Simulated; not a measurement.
Bi2Te3 (R-3m), relaxed with LDA (plane waves, PAW): a = b = 4.3541 Å, c = 29.8705 Å, α = β = 90.00°, γ = 120.00°.

- gap (eV): 0.15
- ΔH_f (eV/atom): -0.21
- B₀ by P(V) fit (GPa): 37.9
- K_Hill (GPa): 42.2
- G_Hill (GPa): 25.0
- electron conductivity mass (mₑ): 0.069
- Θ_D (K): 181

Question: The same phase is relaxed and computed with r²SCAN+D4 in the same code. What are the cell and these values now?

Answer: a = b = 4.402 Å, c = 31.602 Å, α = β = 90.00°, γ = 120.00°.

- gap (eV): 0.74
- ΔH_f (eV/atom): -0.27
- B₀ by P(V) fit (GPa): 23.4
- K_Hill (GPa): 27.4
- G_Hill (GPa): 17.3
- electron conductivity mass (mₑ): 0.13
- Θ_D (K): 153

Bi2Te3, R-3m (Bi on 6c, Te on 6c, Te on 3a), is layered. LDA has no dispersion correction: it holds the layers together by its tendency to overbind, not by describing dispersion. All cells were relaxed under the symmetry of their starts (and spin orders); stability against distortions was not tested throughout. Scalar-relativistic: spin–orbit coupling is off unless named, which matters more the heavier the elements.

Potentials: the earlier of the program's two PAW sets. The files were generated under PBE; for other functionals the program regenerates the frozen cores, and for LDA and PBEsol the local potential too.

The program is a plane-wave DFT code.

Formation energies count from the lowest solids of the elements computed at the same level, not from gases.
